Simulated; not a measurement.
Data sheet: LiAg (DFT)

LiAg (CsCl type, Pm-3m), a = 3.1096 Å, b = 3.1096 Å, c = 3.1096 Å, α = 90.00°, β = 90.00°, γ = 90.00°.

Space group Pm-3m (No. 221), CsCl type; conventional cell a = 3.110 Å, b = 3.110 Å, c = 3.110 Å, α = 90.00°, β = 90.00°, γ = 90.00°.

Method: PBEsol (plane waves, PAW). Geometry: relaxed at this level of theory. Other levels are named where they apply.

**Cell and energy**

* **Volume per atom**: 15.03 Å³
* **Density**: 6.34 g/cm³
* **Formation energy from the elements (no fitted shifts)**: -0.19 eV/atom

**Electronic structure**

- Electronic character = metallic (no gap)
- Density of states at the Fermi level = 0.29 states/eV per atom (mean over ±0.08 eV)
- Gap with spin–orbit coupling = none (metallic)

**Mechanics**

Bulk modulus (Birch–Murnaghan fit): 49.9 GPa
Pressure derivative B′: 4.8
Elastic constants (relaxed ions, GPa): C11 = 53.5, C12 = 47.4, C44 = 34.6
Mechanical stability: stable (all eigenvalues of C positive)

**Charges**

- Bader charges: Li +0.83, Ag -0.83 e

The workflow started from an entry of the Crystallography Open Database (COD). Whether it is the stable phase at ambient conditions was not checked. The cell was relaxed with PBEsol under the symmetry of its start; whether a distortion lowers the energy is not shown. The run is not spin-polarised. As this level gives no gap, shear constants depend on the k-mesh and smearing (Fermi–Dirac, 0.1 eV here). The references are the lowest solids computed at this level, not always the standard phases. Scalar-relativistic: spin–orbit coupling is off unless named, which matters more the heavier the elements.

Potentials: the later of the program's two PAW sets.
